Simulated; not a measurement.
Starting cell, Ag2S (anti-fluorite):

```
Ag2S
1.0
    0.00000     3.04486     3.04486
    3.04486     0.00000     3.04486
    3.04486     3.04486     0.00000
S Ag
1 2
Direct
  0.00000   0.00000   0.00000
  0.25000   0.25000   0.25000
  0.75000   0.75000   0.75000
```

Scan: atom 3 (Ag, nearest neighbour S at 2.637 Å; its periodic images, 4.3 Å or more away, move with it) is displaced along Cartesian x, direction (1.000, 0.000, 0.000) in Cartesian axes, by s. The other atoms stay.

Level of theory: PBEsol (plane waves to 420 eV, PAW, scalar-relativistic). k mesh 11×11×11 (Γ-centred), Fermi-Dirac smearing 0.05 eV. E stands for the smeared free energy. With partly filled bands, energies and forces of such displacements shift with the k mesh and the smearing. Ag2S was placed on the fluorite prototype; in this space group it isn't among the measured cells at hand, so whether it has been observed is unchecked; the measured ambient cells at hand have space group No. 14. Ag2S was relaxed with its symmetry unable to fall. At this level the bands of Ag2S touch or barely overlap. ΔE is measured from the undisplaced structure. The last digit holds for this mesh only.

```json
[
 {"s (Å)": "-0.260", "ΔE (meV/cell)": "52.12"},
 {"s (Å)": "-0.208", "ΔE (meV/cell)": "32.04"},
 {"s (Å)": "-0.156", "ΔE (meV/cell)": "17.49"},
 {"s (Å)": "-0.104", "ΔE (meV/cell)": "withheld"},
 {"s (Å)": "-0.052", "ΔE (meV/cell)": "1.88"},
 {"s (Å)": "0.000", "ΔE (meV/cell)": "0.00"},
 {"s (Å)": "0.052", "ΔE (meV/cell)": "1.88"},
 {"s (Å)": "0.104", "ΔE (meV/cell)": "withheld"},
 {"s (Å)": "0.156", "ΔE (meV/cell)": "17.49"},
 {"s (Å)": "0.208", "ΔE (meV/cell)": "32.04"},
 {"s (Å)": "0.260", "ΔE (meV/cell)": "52.12"}
]
```

### Question
Fit an even polynomial form (powers 2, 4, 6) to the given rows and predict ΔE at s = 0.104.

### Answer
Least squares on the 9 given rows: ΔE = (692.8)·s² + (1010)·s⁴ + (2166)·s⁶, in meV/cell with s in Å; root-mean-square residual 0.001 meV/cell. At 0.104 the fit gives 7.61 meV/cell; the calculation gives 7.61 meV/cell, the same to the digits shown. The quadratic term alone would give 7.49 meV/cell.

(A displaced cell: forces are minus the slopes of the energy, force constants its curvatures, and phonons follow from these.)
